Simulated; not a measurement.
K2GaP2, a known structure type with other elements, at an estimated volume

```xyz
10
Lattice="6.6471 0.0000 0.0000 3.3236 -7.0544 0.0000 0.0000 0.0000 -5.8346" Properties=species:S:1:pos:R:3 pbc="T T T"
K     6.6471   -3.0088   -4.3759
K     3.3236   -4.0456   -1.4586
K     3.3236   -1.2184   -4.3759
K     6.6471   -5.8360   -1.4586
Ga    0.0000    0.0000    0.0000
Ga    0.0000    0.0000   -2.9173
P     4.4540   -5.6136   -4.3759
P     5.5166   -1.4408   -1.4586
P     1.1305   -1.4408   -1.4586
P     8.8402   -5.6136   -4.3759
```

Method: PBE, no spin polarisation; PAW, plane waves to 420 eV, 4×4×5 Γ-centred mesh, gaussian occupations (width 0.014 eV), atoms fixed.

- Forces: The largest is on P10 (and as large on other atoms): 2.47 eV/Å, components (-1.99, 1.47, 0.00). It makes 144° with the line to a nearest neighbour, P7 at 2.26 Å, pointing away from it.
- Stress: The pressure is 4.1 GPa (compression positive), so with the atoms held at these fractions the cell would first expand; the forces are large, so a full relaxation may end otherwise. The principal stresses 2.3, 3.9, 6.1 GPa differ, so its shape would change too.
- Formation energy: -0.06 eV an atom against the elements' usual phases (free molecules for gases, crystals otherwise, with no correction for O₂ or N₂), so it is bound against them; other compounds may still compete. Relaxing would lower it.
- Charges: Bader charges in e: K +0.70 to +0.76, Ga +0.47, P -0.97. In the mean K gives up most and P takes most.
- Electronic structure: It is a metal, with about 3.4 states/eV a cell as the mean within 0.25 eV of the Fermi level, mostly Ga p (25 %), P p (25 %) and K s (19 %).

Origin: a known structure type with other elements, at an estimated volume, so it need not be a known compound. Caveats: atoms or cell far from equilibrium.

Time and hardware: the run behind this (10 atoms in its input) needed 2.4 min (wall time) on one thread (processor not recorded). The program was a development build.
